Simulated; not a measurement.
KNbO3:
```
CELL_PARAMETERS angstrom
      4.02644     0.00000     0.00000
      0.00000     4.02644     0.00000
      0.00000     0.00000     4.02644
ATOMIC_POSITIONS crystal
  K  0.00000 0.00000 0.00000
  Nb 0.50000 0.50000 0.50000
  O  0.00000 0.50000 0.50000
  O  0.50000 0.50000 0.00000
  O  0.50000 0.00000 0.50000
```

Relaxed with PBE. Special points in fractions of this cell's reciprocal vectors: Γ (0.000, 0.000, 0.000); X (0.000, 0.500, 0.000); M (0.500, 0.500, 0.000); R (0.500, 0.500, 0.500).

### Question
List the band energies nearest the valence-band maximum at these points for PBE in a plane-wave PAW code.

### Answer
In eV from the valence-band maximum; about four levels below and three above (degenerate sets whole), none deeper than 8.9 eV; points with the same levels are listed once.

| k | below | above |
|---|---|---|
| Γ | -1.03 -1.03 -1.03 -0.65 -0.65 -0.65 | 1.53 1.53 1.53 |
| X | -2.05 -1.46 -0.85 -0.85 | 1.64 4.07 4.07 |
| M | -1.52 -1.39 -1.39 -0.04 | 4.10 4.10 5.11 |
| R | -3.81 -3.81 -3.81 0.00 0.00 0.00 | 5.22 5.22 5.22 |

Space group Pm-3m (cubic perovskite). This is a known high-temperature phase of the composition, computed here at zero pressure and temperature. The cell was relaxed with PBE under the symmetry of its start; its stability against distortions is not shown here. No spin polarisation was allowed. Scalar-relativistic: spin–orbit coupling is off unless named, which matters more the heavier the elements.

Potentials: the later of the program's two PAW sets.
